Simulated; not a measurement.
## CrGe8Mo3: balancing the decomposition

Theory: DFT PBE, scalar-relativistic, plane waves, PAW. All cells share a 420 eV cutoff and Γ-centred k meshes spaced at most about 0.3 Å⁻¹ (about 0.25 or finer for metals, 2π included). No spin polarisation.

The zero of energy is the elements' standard structures at the same level; no fitted shifts are applied.

Temperature and zero-point effects are left out.

A trial structure of CrGe8Mo3 (reached from: Cr/Mo ordered on a cell of Ge2Mo; relaxed: space group P4/mmm (No. 123), a = 4.689 Å, c = 8.234 Å) has a formation energy of -0.080 eV/atom. It holds Ge–Ge bonds in all directions (shortest 2.62 Å). At its composition the lowest mixture among the elements and 8 reference phases computed alike (others may be missing) consists of these:

| phase | source | ΔE_f (eV/atom) |
| --- | --- | --- |
| Ge (solid) | element | -0.003 |
| Cr3Ge (Pm-3n) | Materials Project | -0.110 |
| Ge2Mo (Pnma) | COD | -0.162 |

The lowest database cell of Ge (-0.003) lies slightly below the reference, hence the non-zero entry.

Task: Write the balanced decomposition and find its energy per atom, per formula unit and per mole of formula units.

Result: Balancing Cr, Ge and Mo gives 3 CrGe8Mo3 → 5 Ge + Cr3Ge + 9 Ge2Mo. The left side holds 36 atoms, and the products take 5/36 (Ge), 4/36 (Cr3Ge) and 27/36 (Ge2Mo) of them. The mixture therefore lies at 5/36 × (-0.003) + 4/36 × (-0.110) + 27/36 × (-0.162) = -0.134 eV/atom. The reaction energy is -0.134 − (-0.080) = -0.054 eV/atom. Times 12 atoms that is -0.648 eV per CrGe8Mo3, and times 96.485 it is -63 kJ per mole of CrGe8Mo3. Decomposition is downhill, so the trial structure is unstable against this mixture.
